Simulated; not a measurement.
# Varying the input for Be3Si

The reference input for the program (plane-wave DFT with PAW):

```yaml
crystal:
  lattice:
    - [-1.705566, 1.705566, 3.423133]
    - [1.705566, -1.705566, 3.423133]
    - [1.705566, 1.705566, -3.423133]
  atoms:
    - { symbol: Be, position: [0.75, 0.25, 0.5] }
    - { symbol: Be, position: [0.25, 0.75, 0.5] }
    - { symbol: Be, position: [0.5, 0.5, 0.0] }
    - { symbol: Si, position: [0.0, 0.0, 0.0] }
basis:
  ecutwfc: 420
kpoints:
  mp_grid: { grid: [6, 6, 6] }
hamiltonian:
  xc: pbe
scf:
  occupations: { method: gaussian, width: 0.1 }
output:
  forces: true
  stress: true
  eigenvalues: true
```

Command:

```bash
dft run input.yaml --threads 1 --pin off --max-ram 1331MiB --backend cpu --events-out ev --progress --plain --runs-dir out
```

The run converges in 6 SCF iterations on 30 irreducible k-points: pressure -1.04 GPa, no gap.

The inputs are trials, many of them unsound on purpose. Their numbers show the effect of the settings and aren't properties of the material. Each trial's input is given as a difference from the reference's; energies are extrapolated to zero smearing where there is one, and pressure is positive in compression. Charged cells sit in a uniform background, and their pressures hang on that convention.

Trial 1:

```diff
 kpoints:
-  mp_grid: { grid: [6, 6, 6] }
+  mp_grid: { grid: [4, 4, 2] }
```

The run converges in 6 SCF iterations on 14 irreducible k-points: energy 15.6 meV per atom below the reference, pressure -1.66 GPa, largest force 0.011 eV/Å, no gap. It warns that the mesh lowers the symmetry.

Trial 2:

```diff
 basis:
-  ecutwfc: 420
+  ecutwfc: 390
```

The run converges in 6 SCF iterations on 30 irreducible k-points: energy 0.39 meV per atom above the reference, pressure -1.05 GPa, no gap. It warns that the cutoff lies under the recommended one, 420 eV for these potentials.

Trial 3:

```diff
 kpoints:
-  mp_grid: { grid: [6, 6, 6] }
+  mp_grid: { kspacing: 0.59 }
 scf:
-  occupations: { method: gaussian, width: 0.1 }
+  occupations: { method: tetrahedron }
+  convergence: { dr2_threshold: "1e-6 eV" }
```

The run converges in 5 SCF iterations on 18 irreducible k-points: energy 2.28 meV per atom above the reference, pressure -0.95 GPa, no gap. It warns that the printed bands weren't solved further after the SCF; that the SCF threshold is loose for the forces; that the SCF threshold is loose for the stress; that forces and stress under tetrahedra may miss the energy's slope.

Trial 4:

```diff
 kpoints:
-  mp_grid: { grid: [6, 6, 6] }
+  mp_grid: { grid: [8, 8, 8] }
```

The run converges in 6 SCF iterations on 59 irreducible k-points: energy 6.21 meV per atom below the reference, pressure -1.04 GPa, no gap.

Trial 5 (volume scaled):

```diff
 crystal:
   lattice:
-    - [-1.705566, 1.705566, 3.423133]
-    - [1.705566, -1.705566, 3.423133]
-    - [1.705566, 1.705566, -3.423133]
+    - [-1.7280102317, 1.7280102317, 3.4681793895]
+    - [1.7280102317, -1.7280102317, 3.4681793895]
+    - [1.7280102317, 1.7280102317, -3.4681793895]
 basis:
-  ecutwfc: 420
+  ecutwfc: "22 Ha"
 kpoints:
-  mp_grid: { grid: [6, 6, 6] }
+  mp_grid: { grid: [2, 2, 2], shift: [0.25, 0.25, 0.25] }
 hamiltonian:
-  xc: pbe
+  xc: lda
 scf:
-  occupations: { method: gaussian, width: 0.1 }
+  occupations: { method: fermi_dirac, width: "100 K" }
+  eigensolver: { kind: davidson, full_accuracy: true }
+  max_iter: 86
```

The run converges in 6 SCF iterations on 2 irreducible k-points: pressure -9.48 GPa, no gap.

Trial 6:

```diff
 hamiltonian:
+  pseudopotentials: { kind: paw, accuracy: perfect }
 scf:
+  max_iter: 51
```

The program refuses the input:

```text
Error: YAML parse error: error: line 17 column 44: unknown variant `perfect`, expected one of standard, stringent, lanthanide_3plus
```

Trial 7:

```diff
+total_charge: 1
 kpoints:
+  band_path: { path: [[0, 0, 0], [0.5, 0, 0], [0.5, 0.5, 0.5]], npoints: 4 }
```

The run converges in 6 SCF iterations on 30 irreducible k-points: pressure 23.86 GPa (with the neutralising background of the charged cell), no gap.

Trial 8:

```diff
 basis:
-  ecutwfc: 420
+  ecutwfc: 350
 kpoints:
-  mp_grid: { grid: [6, 6, 6] }
+  mp_grid: { kspacing: 0.84 }
 hamiltonian:
-  xc: pbe
+  xc: rpbe
 scf:
+  algorithm: density_mixing
+  max_iter: 80
+  convergence: { dr2_threshold: "1e-10 eV" }
```

The run converges in 7 SCF iterations on 13 irreducible k-points: pressure 0.55 GPa, no gap. It warns that the cutoff lies under the recommended one, 420 eV for these potentials.

Trial 9:

```diff
 basis:
+  ecutrho_ratio: 2.5
 kpoints:
-  mp_grid: { grid: [6, 6, 6] }
+  mp_grid: { grid: [4, 4, 4] }
+  band_path: { path: [[0, 0, 0], [0.5, 0, 0], [0.5, 0.5, 0.5]], npoints: 4 }
 scf:
-  occupations: { method: gaussian, width: 0.1 }
+  occupations: { method: tetrahedron, width: 0.05 }
+  mixing: { beta: 0.33, preconditioner: local_kerker }
+  initial_density: { chi_scale: 0, normalization: atom }
+  convergence: { dr2_threshold: "1e-9 eV" }
+  max_iter: 78
```

The program refuses the input:

```text
Error: YAML parse error: error: line 13 column 18: invalid u32
```

Next try, with these keys changed back:

```diff
 basis:
-  ecutrho_ratio: 2.5
```

The run converges in 7 SCF iterations on 13 irreducible k-points: energy 34.7 meV per atom above the reference, pressure -0.52 GPa, no gap. It warns that the printed bands weren't solved further after the SCF; that the smearing width isn't read; that the SCF threshold is loose for the stress; that forces and stress under tetrahedra may miss the energy's slope.

Trial 10:

```diff
-kpoints:
-  mp_grid: { grid: [6, 6, 6] }
+kpoints: {}
 scf:
-  occupations: { method: gaussian, width: 0.1 }
+  occupations: { method: cold, width: 0.01 }
+  max_iter: 30
+  convergence: { dr2_threshold: "1e-6 eV" }
```

The program refuses the input:

```text
Error: YAML parse error: error: line 13 column 10: kpoints: type `mp_grid` (a Monkhorst-Pack mesh) or `list` (k-points with their weights)
```

Next try, with these keys changed back:

```diff
-kpoints: {}
+kpoints:
+  mp_grid: { grid: [6, 6, 6] }
```

The run converges in 4 SCF iterations on 30 irreducible k-points: energy 0.08 meV per atom above the reference, pressure -0.86 GPa, no gap. It warns that the SCF threshold is loose for the forces; that the SCF threshold is loose for the stress.

Wall time of the runs with 4 atoms in the input, where recorded: RPBE single point, 2.9 s; PBE single point (8 runs), 2.2 to 7.3 s each; LDA single point, 5.1 s. They ran on one thread (processor not recorded). Each time covers all that its run computed. The program was a development build.
